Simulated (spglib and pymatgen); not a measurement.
CoBr$_{2}$ structure problem

Space group P-3m1 (No. 164); a = 3.743 Å, b = 3.743 Å, c = 6.413 Å, α = 90.00°, β = 90.00°, γ = 120.00°

```tsv
atom	site	symmetry	x	y	z
Co	1a	-3m.	0.0000	0.0000	0.0000
Br	2d	3m.	0.3333	0.6667	0.2220
```

Q: List the strongest reflections for Cu Kα radiation (λ = 1.54184 Å).

A: Simulated powder pattern, Cu Kα, λ = 1.54184 Å (kinematic, ideal powder, no thermal factors, no anomalous dispersion; the 30 strongest lines at most, above 1 %, up to 2θ = 90°):

```
2θ (°)  d (Å)  I/Imax (%)                    hkl
------  -----  ----------  ---------------------
13.81   6.413          45                 (0001)
27.52   3.242         1.2             (1 0 -1 0)
27.82   3.206         8.5                 (0002)
30.91   2.893         100  (0 1 -1 1)+(1 0 -1 1)
39.53   2.280          50  (0 1 -1 2)+(1 0 -1 2)
48.65   1.872          32             (1 1 -2 0)
50.82   1.797         8.9             (1 1 -2 1)
51.19   1.785          27  (1 0 -1 3)+(0 1 -1 3)
56.97   1.616         6.7             (1 1 -2 2)
57.48   1.603         4.3                 (0004)
58.76   1.571          15  (2 0 -2 1)+(0 2 -2 1)
64.41   1.447          11  (2 0 -2 2)+(0 2 -2 2)
64.89   1.437         4.4  (0 1 -1 4)+(1 0 -1 4)
73.30   1.292         9.1  (0 2 -2 3)+(2 0 -2 3)
73.89   1.283         2.0                 (0005)
78.57   1.218          10             (1 1 -2 4)
79.67   1.203          13  (1 2 -3 1)+(2 1 -3 1)
80.54   1.193         2.4  (1 0 -1 5)+(0 1 -1 5)
84.69   1.145          10  (1 2 -3 2)+(2 1 -3 2)
85.12   1.140         2.1  (2 0 -2 4)+(0 2 -2 4)
```

Structure: Materials Project mp-30033, relaxed with DFT. (spglib and pymatgen; tolerance 0.01 Å.)
